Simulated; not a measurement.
Question: SrN₂ (MoSi2 or CaC2 type, I4/mmm) is relaxed with plane-wave PAW r²SCAN. What lattice parameters of the conventional cell result?

Answer: a = 3.806 Å, c = 6.273 Å.

Question: Give the free coordinates with the occupied sites.

Answer: In one choice of origin and axes:

```
atom  site  symmetry       x       y       z
----  ----  --------  ------  ------  ------
Sr      2a     4/mmm  0.0000  0.0000  0.0000
N       4e       4mm  0.0000  0.0000  0.4009
```

Question: Is it a metal or does it have a gap at this level?

Answer: No gap at this level.

The first step of the workflow began from a Materials Project structure, measured or hypothetical; the Crystallography Open Database copy checked does not list it. Whether it is the stable phase at ambient conditions was not checked. The cell was relaxed with r²SCAN under the symmetry of its start; its stability against distortions is not shown here. Spin–orbit coupling is left out wherever it is not named.

Potentials: the later of the program's two PAW sets.
